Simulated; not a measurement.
ZnSnO₃ (space group R-3)

```
CELL_PARAMETERS angstrom
      2.62801     1.51728     4.61163
     -2.62801     1.51728     4.61163
      0.00000    -3.03457     4.61163
ATOMIC_POSITIONS crystal
  Zn 0.36451 0.36451 0.36451
  Zn 0.63549 0.63549 0.63549
  Sn 0.14839 0.14839 0.14839
  Sn 0.85161 0.85161 0.85161
  O  0.04964 0.44710 0.75573
  O  0.95036 0.55290 0.24427
  O  0.75573 0.04964 0.44710
  O  0.24427 0.95036 0.55290
  O  0.44710 0.75573 0.04964
  O  0.55290 0.24427 0.95036
```

The slice is a (1 -1 0 2) plane (indices of the conventional cell) through the point (0.364, 0.364, 0.364) (fractional), spanned by u = [1 0 -1] and v = [010] in vectors of this cell: u (5.26 Å) and v (5.52 Å, at 90° to u). It covers one period; positions are fractions (u, v).

The numbers are results of LDA (plane waves to 420 eV, PAW, scalar-relativistic), not measurements. k mesh 8×8×8. Inside the PAW spheres the values are not all-electron values, and peaks at nuclei hang on which shells count as valence. This structure of ZnSnO3 comes from the Materials Project and wasn't matched to a measured cell, so whether it has been observed is unchecked. ZnSnO3 was relaxed with its symmetry unable to fall.

Three fields on this plane, each scaled to ten steps between its own extremes (0 low, 9 high; the total valence density on a logarithmic scale, the potential cut 8 eV below its top; x marks points blanked near nuclei; v = 0 in the bottom row):

Map A
```
|xxxx0478999999887740xxx|
|xxx005899999999998500xx|
|xx00478999999999987400x|
|00046788899999999986400|
|33567777778888899986543|
|6678877666665678876xx45|
|67888765432112466xxxxxx|
|57888764200000023xxxxxx|
|57777652000000000xxxxxx|
|5677653000xxxx000xxxxxx|
|577764100xxxxxx00xxxxxx|
|777764000xxxxxx000xxx46|
|887764000xxxxxx00035677|
|888875100xxxxxx00157888|
|898876300xxxxxx00368888|
|99987641000xx0001578888|
|88877654100000003688888|
|77776666420000xxx678877|
|4456667776542xxxxx67654|
|000357788775xxxxxx45400|
|xx0036788886xxxxxxx300x|
|xxx005788987xxxxxx100xx|
|xxxx046899987xxxxx20xxx|
|xxxx0368999987xxx530xxx|
```

Map B
```
|xxxx6321101235565556xxx|
|xxx854332111123333357xx|
|xx76444443210001123468x|
|66544566543100001234566|
|54345677654210012456665|
|5333467776432113468xx86|
|64234567765433346xxxxxx|
|74223456666665568xxxxxx|
|75222345678998778xxxxxx|
|7421124579xxxx989xxxxxx|
|642112358xxxxxx98xxxxxx|
|531112469xxxxxx988xxx87|
|321123469xxxxxx97666654|
|212234569xxxxxx96444332|
|123455567xxxxxx75322111|
|12456666679xx9865321000|
|23567766556777776532001|
|24567765444678xxx753212|
|4456665433468xxxxx75333|
|666665432246xxxxxx86556|
|xx8654321246xxxxxxx768x|
|xxx853210136xxxxxx978xx|
|xxxx632001357xxxxx87xxx|
|xxxx6320002357xxx767xxx|
```

Map C
```
|xxxx1000000136776311xxx|
|xxx111121000012211011xx|
|xx11124543100000000011x|
|11102578753000000111111|
|10013799874200002467531|
|2001479997521002589xx96|
|51003688863211147xxxxxx|
|72002466532221248xxxxxx|
|83000233222232238xxxxxx|
|8300011222xxxx226xxxxxx|
|730000112xxxxxx24xxxxxx|
|410000122xxxxxx226xxx98|
|100001122xxxxxx22357764|
|000122222xxxxxx21122321|
|002455322xxxxxx21100000|
|02467753222xx2222100000|
|13688874211222455420000|
|12578875211247xxx862000|
|1136776310148xxxxx84101|
|111245420016xxxxxx95111|
|xx1112200027xxxxxxx411x|
|xxx111000027xxxxxx821xx|
|xxxx110000269xxxxx51xxx|
|xxxx1100000379xxx731xxx|
```

Problem. Assign the maps to these fields: electron localisation function (ELF); valence electron density; electrostatic potential energy of an electron, from the cell's mean.

Solution. A is the electrostatic potential energy of an electron, from the cell's mean; B is the valence electron density; C is the electron localisation function (ELF).
